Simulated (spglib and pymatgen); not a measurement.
```cif
data_As2B2O8
_chemical_formula_sum 'B2 As2 O8'
_space_group_name_H-M_alt 'I-4'
_space_group_IT_number 82
_space_group_name_Hall 'I -4'
_cell_length_a 4.49187
_cell_length_b 4.49187
_cell_length_c 6.81186
_cell_angle_alpha 90.000
_cell_angle_beta 90.000
_cell_angle_gamma 90.000
loop_
_atom_site_label
_atom_site_type_symbol
_atom_site_symmetry_multiplicity
_atom_site_Wyckoff_symbol
_atom_site_fract_x
_atom_site_fract_y
_atom_site_fract_z
_atom_site_occupancy
B1 B 2 d 0.50000 0.00000 0.25000 1
As1 As 2 a 0.00000 0.00000 0.00000 1
O1 O 8 g 0.34085 0.22356 0.36748 1
```

Task: Which lines does a powder of this crystal give with Ag Kα radiation (λ = 0.560885 Å)?

Result: Simulated powder pattern, Ag Kα, λ = 0.560885 Å (kinematic, ideal powder, no thermal factors, no anomalous dispersion; the 30 strongest lines at most, above 1 %, up to 2θ = 30°):

| 2θ (°) | I/Imax (%) | hkl |
|---|---|---|
| 8.58 | 100 | (101) |
| 9.45 | 9.0 | (002) |
| 10.13 | 16 | (110) |
| 13.87 | 36 | (112) |
| 14.35 | 2.8 | (200) |
| 15.91 | 12 | (103) |
| 16.74 | 23 | (121)+(211) |
| 17.20 | 11 | (202) |
| 20.34 | 6.8 | (220) |
| 21.49 | 18 | (213)+(123) |
| 21.54 | 6.0 | (114) |
| 22.11 | 4.9 | (301) |
| 22.47 | 4.5 | (222) |
| 22.77 | 6.2 | (130)+(310) |
| 23.85 | 10 | (204) |
| 24.70 | 9.6 | (312)+(132) |
| 24.84 | 3.6 | (105) |
| 25.93 | 4.8 | (303) |
| 26.46 | 9.7 | (231)+(321) |
| 27.95 | 2.0 | (224) |
| 28.80 | 6.1 | (215)+(125) |
| 28.92 | 1.5 | (400) |
| 29.76 | 3.3 | (323)+(233) |
| 29.80 | 3.0 | (314)+(134) |

Structure: Materials Project mp-3277, relaxed with DFT. Worked out with spglib and pymatgen to 0.01 Å.
